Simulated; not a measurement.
How far is this ErH from the hull?

The calculation used an electronic-structure code, DFT PBE, scalar-relativistic, plane waves, PAW, and for the lanthanide a 4f-in-core norm-conserving potential. All cells share a 770 eV cutoff and Γ-centred k meshes spaced at most about 0.3 Å⁻¹ (about 0.25 or finer for metals, 2π included). No spin polarisation.

Energies over the elements count from the elements' standard structures at the same level (H₂ as a molecule), with no fitted energy shifts.

These are static total energies at zero pressure. With hydrogen, zero-point motion can shift formation energies by some tens of meV/atom.

The competitors are the elements and 2 reference phases of this chemical system (from databases or known types: ErH2, ErH3), relaxed at the same level; other known phases may be missing.

The candidate was reached from: TaC type (Fm-3m).

```cif
data_structure
_symmetry_space_group_name_H-M 'Fm-3m'
_symmetry_Int_Tables_number 225
_cell_length_a 4.8543
_cell_length_b 4.8543
_cell_length_c 4.8543
_cell_angle_alpha 90.000
_cell_angle_beta 90.000
_cell_angle_gamma 90.000
_cell_volume 114.39
loop_
_atom_site_label
_atom_site_type_symbol
_atom_site_symmetry_multiplicity
_atom_site_Wyckoff_symbol
_atom_site_fract_x
_atom_site_fract_y
_atom_site_fract_z
_atom_site_occupancy
Er1 Er 4 a 0.00000 0.00000 0.00000 1
H1 H 4 b 0.50000 0.00000 0.00000 1
```

**Question.** Where does it stand against these competitors?

**Answer.** Not stable. Its formation energy is -0.327 eV/atom. The lowest competing mixture at this composition is this:

| phase | space group | source | share of atoms | ΔE_f (eV/atom) |
| --- | --- | --- | --- | --- |
| Er | - | element | 0.2500 | 0.000 |
| ErH2 | Fm-3m (No. 225) | COD | 0.7500 | -0.688 |

The mixture lies at -0.516 eV/atom, and the candidate lies 189 meV/atom above it. The guess has relaxed into a known cell: it matches a Materials Project cell. It is metastable at best. Whether it is a true minimum wasn't tested by phonons. It has the rock salt type.

The lanthanide is trivalent by construction, without f bands, f moments or other valences. The reference runs of the other elements, and any phases without the lanthanide, used 420 eV, which shifts energies against them by under 10 meV/atom. The lanthanide's reference is the lowest of its hcp, dhcp and fcc cells.
